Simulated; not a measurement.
## Tl: field gradients at two levels of theory

Cell: a COD entry, whose atoms a relaxation with PBE at fixed cell left in place.

```xyz
2
Lattice="3.4560 0.0000 0.0000 -1.7280 2.9930 0.0000 0.0000 0.0000 5.5250" Properties=species:S:1:pos:R:3 pbc="T T T"
Tl    0.0000    1.9953    1.3813
Tl    1.7280    0.9977    4.1438
```

Sites (sets of like atoms) are named by element and the number of their first atom in this list.

First run. Method: Kohn–Sham DFT, PBE, plane waves and PAW, scalar-relativistic, 420 eV cutoff, Γ-centred 11×11×6 k-points, Fermi–Dirac smearing 0.05 eV.

```
site  atom  V_zz (10²¹ V/m²)     η
  Tl     1             -2.33  0.00
```

Second run. The same atoms and settings, except that the functional is r2SCAN and the cutoff is 500 eV.

Q: What does the second run give?

A: 

| site | atom | V_zz | η | change of V_zz |
| --- | --- | --- | --- | --- |
| Tl | 1 | -2.68 | 0.00 | -0.35 |

The largest change of V_zz is on Tl, from -2.33 to -2.68.

The run finds no gap above 0.1 eV (a metal, or nearly one), so the gradients can move by 10 % or more with the k-mesh. Spin–orbit coupling is left out, which by the program's warning shifts gradients at and beside heavy atoms such as Tl by some per cent, and by up to a factor of two.

Timing: of two timed runs behind this (inputs of 2 atoms), the shorter took 4.9 s of wall time and the longer 14 s, on one thread of Arm Neoverse V2. Launch command: `dft run input.yaml --threads 1 --pin off --max-ram 3072MiB --backend cpu --events-out ev --progress --plain --runs-dir out`. The hosts were shared, and the program was a development build.
